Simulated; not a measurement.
HfSi$_{2}$ (C49 type, space group Cmcm)

```cif
data_Hf2Si4
_chemical_formula_sum 'Si4 Hf2'
_space_group_name_H-M_alt 'P 1'
_space_group_IT_number 1
_cell_length_a 7.52770
_cell_length_b 7.52770
_cell_length_c 3.65821
_cell_angle_alpha 90.000
_cell_angle_beta 90.000
_cell_angle_gamma 151.682
loop_
_space_group_symop_operation_xyz
  'x, y, z'
loop_
_atom_site_label
_atom_site_type_symbol
_atom_site_fract_x
_atom_site_fract_y
_atom_site_fract_z
_atom_site_occupancy
Si1 Si 0.94568 0.05432 0.75000 1
Si2 Si 0.05432 0.94568 0.25000 1
Si3 Si 0.24976 0.75024 0.75000 1
Si4 Si 0.75024 0.24976 0.25000 1
Hf1 Hf 0.60551 0.39449 0.75000 1
Hf2 Hf 0.39449 0.60551 0.25000 1
```

This relaxed cell (volume V₀) is scaled evenly in all directions, its shape held. The atoms relax within the cell's symmetry.

All values below come from PBE (plane waves to 420 eV, PAW, scalar-relativistic). k mesh 13×13×13 (Γ-centred), Fermi-Dirac smearing 0.05 eV. Energies are smeared free energies. With the shape held, the modulus is that of even scaling; a crystal free to change shape is softer. HfSi2 is run without spin polarisation. HfSi2 was relaxed with its symmetry unable to fall. Relaxed HfSi2 has the space group of a phase filed in the COD or a table of measured cells, and wasn't matched to it further. Spin-orbit coupling is left out, though Hf is heavy. The zero of ΔE is the relaxed starting cell. The last digit holds for this mesh only.

| V (Å³/atom) | ΔE (meV/atom) |
|---|---|
| 13.767 | 232.1 |
| 14.291 | 139.5 |
| 14.816 | 73.8 |
| 15.340 | 30.9 |
| 15.865 | 7.3 |
| 16.389 | 0.0 |
| 16.914 | 6.5 |
| 17.438 | 24.7 |
| 17.962 | 52.8 |
| 18.487 | 89.3 |
| 19.011 | 132.7 |

What is the fitted pressure derivative B₀′?

4.2.

What bulk modulus at fixed cell shape B₀ follows from a third-order Birch-Murnaghan fit?

131 GPa. Check by three points about V = 16.389 Å³/atom, step 1.049: d²E/dV² ≈ (31 − 2·0 + 25) meV / 1.049² = 0.0509 eV/Å⁶, and V·d²E/dV² × 160.2 = 134 GPa.

(A scan under strain: stresses follow from slopes of the energy per volume, elastic moduli from its curvatures.)
